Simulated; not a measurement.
Calculated with an electronic-structure code: K$_{2}$LuF$_{5}$, relaxation

Launch command:

```bash
dft run input.yaml --threads 2 --pin off --max-ram 3584MiB --backend cpu --events-out ev --progress --plain --runs-dir out
```

input.yaml:

```yaml
crystal:
  lattice:
    - [6.036113, 0.0, 0.0]
    - [0.0, 6.036113, 0.0]
    - [0.0, 0.0, 3.743098]
  atoms:
    - { symbol: K, position: [0.0, 0.5, 0.5] }
    - { symbol: K, position: [0.5, 0.0, 0.5] }
    - { symbol: Lu, position: [0.0, 0.0, 0.0] }
    - { symbol: F, position: [0.0, 0.0, 0.5] }
    - { symbol: F, position: [0.219, 0.219, 0.0] }
    - { symbol: F, position: [0.781, 0.219, 0.0] }
    - { symbol: F, position: [0.781, 0.781, 0.0] }
    - { symbol: F, position: [0.219, 0.781, 0.0] }
  symmetry: { tolerance: 0.0003 }
kpoints:
  mp_grid: { grid: [4, 4, 7], shift: [0, 0, 0] }
magnetization:
  spin_polarized: false
scf:
  occupations: { method: fermi_dirac }
  lower_state_search: "off"
hamiltonian:
  pseudopotentials: { kind: paw }
  xc: pbe
basis:
  ecutwfc: 420
  fft_grid_basis: typed
relax:
  max_steps: 40
  f_tol: 0.03
output:
  forces: true
  stress: true
  eigenvalues: true
  bader: true
  populations: true
  elf: true
  write_potential: true
  volumetric_format: npy
  dos:
    e_range: [-12, 8]
    de: 0.05
    projected: { site_lists: { F: [F], K: [K], Lu: [Lu] } }
checkpoint:
  read: saved_state
```

Origin of the cell: a known structure type with other elements, at an estimated volume, so it need not be a known compound.

The smearing width isn't typed, so it takes its default of 0.1 eV.

The saved state is a converged single point of the same cell.

Steps:

| step | ΔF (meV/atom) | max force component (eV/Å) | SCF iterations | step was |
| --- | --- | --- | --- | --- |
| 1 | 0.0 | 4.930 | 7 | accepted |
| 2 | -342.5 | 0.573 | 8 | accepted |
| 3 | -351.2 | 0.037 | 6 | accepted |
| 4 | -351.2 | 0.000 | 6 | accepted |

Step 1, with forces in eV/Å:

```xyz
8
Lattice="6.036 0.000 0.000 0.000 6.036 0.000 0.000 0.000 3.743" Properties=species:S:1:pos:R:3:forces:R:3 pbc="T T T" step=1
K     0.000    3.018    1.872    0.000    0.000    0.000
K     3.018    0.000    1.872    0.000    0.000    0.000
Lu    0.000    0.000    0.000    0.000    0.000    0.000
F     0.000    0.000    1.872    0.000    0.000    0.000
F     1.322    1.322    0.000    4.930    4.930    0.000
F     4.714    1.322    0.000   -4.930    4.930    0.000
F     4.714    4.714    0.000   -4.930   -4.930    0.000
F     1.322    4.714    0.000    4.930   -4.930    0.000
```

Step 2, with forces in eV/Å:

```xyz
8
Lattice="6.036 0.000 0.000 0.000 6.036 0.000 0.000 0.000 3.743" Properties=species:S:1:pos:R:3:forces:R:3 pbc="T T T" step=2
K     0.000    3.018    1.872    0.000    0.000    0.000
K     3.018    0.000    1.872    0.000    0.000    0.000
Lu    0.000    0.000    0.000    0.000    0.000    0.000
F     0.000    0.000    1.872    0.000    0.000    0.000
F     1.462    1.462    0.000    0.573    0.573    0.000
F     4.574    1.462    0.000   -0.573    0.573    0.000
F     4.574    4.574    0.000   -0.573   -0.573    0.000
F     1.462    4.574    0.000    0.573   -0.573    0.000
```

Step 3, with forces in eV/Å:

```xyz
8
Lattice="6.036 0.000 0.000 0.000 6.036 0.000 0.000 0.000 3.743" Properties=species:S:1:pos:R:3:forces:R:3 pbc="T T T" step=3
K     0.000    3.018    1.872    0.000    0.000    0.000
K     3.018    0.000    1.872    0.000    0.000    0.000
Lu    0.000    0.000    0.000    0.000    0.000    0.000
F     0.000    0.000    1.872    0.000    0.000    0.000
F     1.491    1.491    0.000    0.037    0.037    0.000
F     4.545    1.491    0.000   -0.037    0.037    0.000
F     4.545    4.545    0.000   -0.037   -0.037    0.000
F     1.491    4.545    0.000    0.037   -0.037    0.000
```

Step 4, with forces in eV/Å:

```xyz
8
Lattice="6.036 0.000 0.000 0.000 6.036 0.000 0.000 0.000 3.743" Properties=species:S:1:pos:R:3:forces:R:3 pbc="T T T" step=4
K     0.000    3.018    1.872    0.000    0.000    0.000
K     3.018    0.000    1.872    0.000    0.000    0.000
Lu    0.000    0.000    0.000    0.000    0.000    0.000
F     0.000    0.000    1.872    0.000    0.000    0.000
F     1.493    1.493    0.000    0.000    0.000    0.000
F     4.543    1.493    0.000    0.000    0.000    0.000
F     4.543    4.543    0.000    0.000    0.000    0.000
F     1.493    4.543    0.000    0.000    0.000    0.000
```

| Quantity | Value |
| --- | --- |
| Free energy lowered by | 351.2 meV/atom |
| Final pressure | 13.78 GPa |
| Relaxation steps listed | 4 |
| Gap on the mesh | 5.39 eV |

Caveats: no spin-orbit coupling, though heavy elements are present; the SCF threshold is looser than advised for a stress; the relaxation held the start's symmetry, so the end may be a saddle point.

The run took 35 s on 2 threads of Intel(R) Xeon(R) 6975P-C (Granite Rapids), on a shared host, peak memory 0.55 GiB, from a saved density.
